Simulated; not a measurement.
A starting guess for Ga:

```yaml
crystal:
  lattice:
    - [3.78183, 0.00000, 0.00000]
    - [-1.89091, 3.27516, 0.00000]
    - [0.00000, 0.00000, 6.30757]
  atoms:
    - { symbol: Ga, position: [0.33333, 0.66667, 0.05995] }
    - { symbol: Ga, position: [0.66667, 0.33333, 0.55995] }
    - { symbol: Ga, position: [0.66667, 0.33333, 0.94005] }
    - { symbol: Ga, position: [0.33333, 0.66667, 0.44005] }
```

**Question.** What pressure and largest force component does PBE (plane waves, PAW) find here?

**Answer.** 18.5 GPa and 0.50 eV/Å.

**Question.** Cell and atoms are relaxed under the start's symmetry. What changes?

**Answer.** The volume grows by 20.6 % and the energy changes by -435 meV/atom; space group P6/mmm (from P6_3/mmc). Structure at the end of this first relaxation, on a coarse k-mesh:
```yaml
crystal:
  lattice:
    - [4.44809, 0.00000, 0.00000]
    - [-2.22405, 3.85216, 0.00000]
    - [0.00000, 0.00000, 5.49696]
  atoms:
    - { symbol: Ga, position: [0.33333, 0.66667, 0.00000] }
    - { symbol: Ga, position: [0.66667, 0.33333, 0.50000] }
    - { symbol: Ga, position: [0.66667, 0.33333, 0.00000] }
    - { symbol: Ga, position: [0.33333, 0.66667, 0.50000] }
```

A made-up cell: these elements were put on the sites of a structure type; neither database checked (COD, Materials Project) lists it. It is not the phase usual at ambient conditions (space group No. 64). Symmetry was held in the PBE relaxation; its stability against distortions is not shown here.

Potentials: the earlier of the program's two PAW sets.
